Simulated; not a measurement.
An input (plane waves, PAW) for ThP (rocksalt structure) that has something wrong with it:

```yaml
crystal:
  lattice:
    - [0.0, 2.8873878098, 2.8873878098]
    - [2.8873878098, 0.0, 2.8873878098]
    - [2.8873878098, 2.8873878098, 0.0]
  atoms:
    - { symbol: Th, position: [0.5, 0.5, 0.5] }
    - { symbol: P, position: [0.0, 0.0, 0.0] }
basis:
  ecutwfc: 420
  ecutrho_ratio: 4
kpoints:
  mp_grid: { grid: [0, 10, 10] }
hamiltonian:
  xc: lda
scf:
  occupations: { method: gaussian, width: 0.05 }
  max_iter: 75
output:
  forces: true
  stress: true
```

Launched as:
```sh
dft run input.yaml --threads 4 --pin off --max-ram 4096MiB --backend cpu --events-out ev --progress --plain --runs-dir out
```

What is wrong with it?

A k-mesh with a zero. Against the sound input: kpoints.mp_grid.grid: [10, 10, 10] → [0, 10, 10] (the cap on iterations is only a precaution).

What the program printed:

```
Error: invalid value for `kpoints.mp_grid.grid`: each dimension must be in 1..=255
```

The input was refused before any iteration. It ran for 0.19 s on 4 threads of Arm Neoverse N1, with other jobs on the host, peak memory 0.11 GiB. The run before the change (LDA, 420 eV, 10×10×10 mesh) gave:

| run | P (GPa) | gap on the mesh (eV) | cell moment (μB) | largest force component (eV/Å) |
| --- | --- | --- | --- | --- |
| sound | 0.0 | metal | – | 0.000 |

The start was a prototype's sites filled with these elements; the Crystallography Open Database holds the compound in this structure.

Of that run: The cell is a metal with an odd number of electrons, and spin polarisation wasn't tried.
